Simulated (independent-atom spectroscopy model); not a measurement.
**X-ray reflectivity of InP / Bi₂Se₃ / Si**

Model calculation of the specular X-ray reflectivity by Parratt recursion with Névot-Croce roughness and Henke factors; no beam divergence or background; θ is the grazing angle of incidence, not 2θ. Photon energy 8047.8 eV; layers from the top.

| layer | density (g/cm³) | thickness (nm) | roughness of its top (nm) |
| --- | --- | --- | --- |
| InP | 4.45 | 13.7 | 0.88 |
| Bi₂Se₃ | 5.91 | 15.5 | 0.82 |
| Si | 2.33 | substrate | 0.44 |

```tsv
θ (°)	log₁₀ R
0.08	-0.02
0.11	-0.03
0.14	-0.04
0.17	-0.05
0.2	-0.07
0.23	-0.10
0.26	-0.14
0.29	-0.27
0.32	-0.85
0.35	-1.42
0.38	-1.10
0.41	-1.62
0.44	-1.92
0.47	-1.63
0.5	-1.80
0.53	-2.57
0.56	-3.01
0.59	-2.32
0.62	-2.33
0.65	-2.81
0.68	-3.37
0.71	-2.76
0.74	-2.60
0.77	-2.82
0.8	-3.59
0.83	-4.17
0.86	-3.28
0.89	-3.21
0.92	-3.58
0.95	-4.96
0.98	-3.83
1.01	-3.43
1.04	-3.46
1.07	-3.87
1.1	-5.35
1.13	-4.39
1.16	-3.96
1.19	-4.04
1.22	-4.63
1.25	-5.51
1.28	-4.38
1.31	-4.13
1.34	-4.24
1.37	-4.73
1.4	-5.64
1.43	-4.87
1.46	-4.61
1.49	-4.74
1.52	-5.24
1.55	-5.42
1.58	-4.94
1.61	-4.80
1.64	-4.94
1.67	-5.37
1.7	-5.70
1.73	-5.35
1.76	-5.20
1.79	-5.32
1.82	-5.61
1.85	-5.68
```

The reflectivity stays below one half from 0.32° on. Away from its ends the grid shows 11 minima deeper than 0.02 in log₁₀ R, and log₁₀ R is -5.7 at 1.85°.
